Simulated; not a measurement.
Here is the system:

MgSnN$_{2}$:
```yaml
crystal:
  lattice:
    - [5.85950, 0.00000, 0.00000]
    - [0.00000, 6.81517, 0.00000]
    - [0.00000, 0.00000, 5.42678]
  atoms:
    - { symbol: Mg, position: [0.58296, 0.87544, 0.99306] }
    - { symbol: Mg, position: [0.41704, 0.12456, 0.49306] }
    - { symbol: Mg, position: [0.91704, 0.37544, 0.49306] }
    - { symbol: Mg, position: [0.08296, 0.62456, 0.99306] }
    - { symbol: Sn, position: [0.58393, 0.37431, 0.99572] }
    - { symbol: Sn, position: [0.41607, 0.62569, 0.49572] }
    - { symbol: Sn, position: [0.91607, 0.87431, 0.49572] }
    - { symbol: Sn, position: [0.08393, 0.12569, 0.99572] }
    - { symbol: N, position: [0.57928, 0.37746, 0.37567] }
    - { symbol: N, position: [0.42072, 0.62254, 0.87567] }
    - { symbol: N, position: [0.92072, 0.87746, 0.87567] }
    - { symbol: N, position: [0.07928, 0.12254, 0.37567] }
    - { symbol: N, position: [0.58435, 0.87295, 0.37656] }
    - { symbol: N, position: [0.41565, 0.12705, 0.87656] }
    - { symbol: N, position: [0.91565, 0.37295, 0.87656] }
    - { symbol: N, position: [0.08435, 0.62705, 0.37656] }
```

This is the LDA-relaxed structure. Cartesian axes are those of the cell as given.

Question: All from LDA in a plane-wave PAW code, unless another level is named. Predict the Poisson's ratio.

Answer: 0.30.

Question: Give the highest zone-centre frequency (without LO–TO term).

Answer: 670 cm⁻¹.

Question: Next, the piezoelectric stress constants (proper, relaxed ions, C/m²)?

Answer: e15 = -0.43, e24 = -0.38, e31 = -0.58, e32 = -0.63, e33 = 1.41.

Space group Pna2_1. The cell was relaxed with LDA under the symmetry of its start. Signs of piezoelectric constants follow the polarity of the cell as given. Scalar-relativistic: spin–orbit coupling is off unless named, which matters more the heavier the elements.

Potentials: the later of the program's two PAW sets.
